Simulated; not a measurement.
Starting cell, PbI2 (CdI2 type):

```
PbI2
1.0
    4.55930     0.00000     0.00000
   -2.27965     3.94847     0.00000
    0.00000     0.00000     6.97268
Pb I
1 2
Direct
  0.00000   0.00000   0.00000
  0.33333   0.66667   0.27092
  0.66667   0.33333   0.72908
```

Scan: atom 1 (Pb, nearest neighbour I at 3.240 Å; its periodic images, 4.6 Å or more away, move with it) is displaced along Cartesian [111], direction (0.577, 0.577, 0.577) in Cartesian axes, by s. The other atoms stay.

Level of theory: PBE-D3(BJ) (plane waves to 420 eV, PAW, scalar-relativistic). k mesh 7×7×4 (Γ-centred), Fermi-Dirac smearing 0.05 eV. The energy includes the smearing's −TS. PbI2 was relaxed with its symmetry unable to fall. Spin-orbit coupling is left out, though I and Pb are heavy. The PAW data are the program's earlier set. ΔE is measured from the undisplaced structure.

```
s (Å)   ΔE (meV/cell)
------  -------------
-0.320          150.2
-0.256           94.3
-0.192           52.3
-0.128       withheld
-0.064            5.7
0.000             0.0
0.064             5.7
0.128        withheld
0.192            52.3
0.256            94.3
0.320           150.2
```

**Question.** Fit an even polynomial form (powers 2, 4) to the given rows and predict ΔE at s = 0.128.

**Answer.** Least squares on the 9 given rows: ΔE = (1391)·s² + (743.9)·s⁴, in meV/cell with s in Å; root-mean-square residual 0.03 meV/cell. At 0.128 the fit gives 23.0 meV/cell; the calculation gives 23.0 meV/cell, the same to the digits shown. The quadratic term alone would give 22.8 meV/cell.

(For displaced atoms, the force is minus the slope of the energy, and its curvature is a force constant, which sets phonon frequencies.)
